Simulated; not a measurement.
Two-dimensional GeI, first-principles data

GeI:
```
CELL_PARAMETERS angstrom
      4.19598     0.00000     0.00000
     -2.09799     3.63383     0.00000
      0.00000     0.00000    38.00000
ATOMIC_POSITIONS crystal
  Ge 0.33333 0.66667 0.49091
  Ge 0.66667 0.33333 0.50909
  I  0.33333 0.66667 0.42427
  I  0.66667 0.33333 0.57573
```
Free-standing layer in the xy plane with vacuum along z and no interaction between images.

Method: the unnamed program at the r²SCAN+D4 level (PAW). Lattice and atoms are relaxed at this level; other levels are named.

**Structure**

```
Property                                    Result
-------------------------------------  -----------
In-plane lattice                       a = 4.196 Å
Distance between the outermost nuclei       5.76 Å
```

**Electronic structure**

```
Quantity                Result
--------------------  --------
Electronic character  no gap without spin–orbit coupling (two bands touch at Γ)
Work function          5.09 eV
```

**Charges**

```
Property                    Result
-------------  -------------------
Bader charges  Ge +0.30, I -0.30 e
```

Space group P-3m1 (capped honeycomb (chair)-type). The layer was typed in or built on a layer type; whether it exists free-standing was not checked. The cell was relaxed with r²SCAN+D4 under the symmetry of its start; its stability against distortions is not shown here. Spin–orbit coupling is left out wherever it is not named. It would split the two bands that touch at Γ, 0.02 eV below the Fermi level, and so may open a gap.

Potentials: the later of the program's two PAW sets.
